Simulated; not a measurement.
Question: YTiGe in space group P4/nmm (No. 129; Y on 2c, Ti on 2a, Ge on 2c) is relaxed with plane-wave PAW PBE. What lattice parameters of the conventional cell result?

Answer: a = 4.062 Å, c = 7.688 Å.

These are the values of the symmetrised cell.

Question: Give the free coordinates with the occupied sites.

Answer: In one choice of origin and axes:

```csv
atom,site,symmetry,x,y,z
Y,2c,4mm,0.0000,0.5000,0.3436
Ti,2a,-4m2,0.0000,0.0000,0.0000
Ge,2c,4mm,0.5000,0.0000,0.2428
```

Question: Is it a metal or does it have a gap at this level?

Answer: No gap at this level.

The first step of the workflow began from a Materials Project structure, measured or hypothetical; the Crystallography Open Database files this formula in space group No. 129, but the cells were not matched. Whether it is the stable phase at ambient conditions was not checked. The cell was relaxed with PBE under the symmetry of its start, as lowered by the spin order; its stability against distortions is not shown here. Spin order of the final state: ferrimagnetic, the only order run, not a proven ground state. Spin–orbit coupling is left out wherever it is not named.

Potentials: the earlier of the program's two PAW sets.
